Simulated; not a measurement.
Level of theory: DFT PBE, scalar-relativistic, plane waves, PAW. All cells share a 420 eV cutoff and Γ-centred k meshes spaced at most about 0.3 Å⁻¹ (about 0.25 or finer for metals, 2π included). Spin is collinear.

Temperature and zero-point effects are left out.

Compare these two cells of ZrBr5, each relaxed at this level.

A. (parallel moments up to 1.3 μB)

Space group P6/mmm (No. 191). a = 5.474 Å, b = 5.474 Å, c = 8.064 Å, α = 90.00°, β = 90.00°, γ = 120.00°
| atom | site | symmetry | x | y | z |
| --- | --- | --- | --- | --- | --- |
| Zr | 1b | 6/mmm | 0.0000 | 0.0000 | 0.5000 |
| Br | 3f | mmm | 0.5000 | 0.0000 | 0.0000 |
| Br | 2d | -6m2 | 0.3333 | 0.6667 | 0.5000 |

B. (parallel moments up to 0.7 μB)

Space group P6/mmm (No. 191). a = 5.182 Å, b = 5.182 Å, c = 13.349 Å, α = 90.00°, β = 90.00°, γ = 120.00°
```json
{"atom": "Zr", "site": "1a", "symmetry": "6/mmm", "x": "0.0000", "y": "0.0000", "z": "0.0000"}
{"atom": "Br", "site": "2d", "symmetry": "-6m2", "x": "0.3333", "y": "0.6667", "z": "0.5000"}
{"atom": "Br", "site": "1b", "symmetry": "6/mmm", "x": "0.0000", "y": "0.0000", "z": "0.5000"}
{"atom": "Br", "site": "2e", "symmetry": "6mm", "x": "0.0000", "y": "0.0000", "z": "0.8139"}
```

Question: Which is lower in energy, and by how much?

Answer: A is lower, by 72 meV/atom. A has space group P6/mmm (No. 191), 34.9 Å³/atom and no gap on its mesh; B has space group P6/mmm (No. 191), 51.7 Å³/atom and no gap. Counting Br atoms around Zr (those within 1.25 times the shortest such distance or 1.15 times the sum of covalent radii), A has Zr 6 and B has Zr 2. Even the lower one lies +0.05 eV/atom against the reference forms of the elements (uncorrected), so neither is stable at this level. Both come from invented guesses. The lowest form computed isn't among them: it has space group P-62m (No. 189), 38.4 Å³/atom and lies 0.87 eV/atom below the best shown.

No dispersion correction is applied, so the spacing and binding between layers, chains or molecules are poorly described (P6/mmm at 34.9 Å³/atom, P6/mmm at 51.7 Å³/atom), and this can change margins and order among such cells. The magnetic state reached may not be the lowest. Cells relaxed within their symmetry can be saddle points. Some types were kept out of the candidates beforehand, so the set may lack a known form.
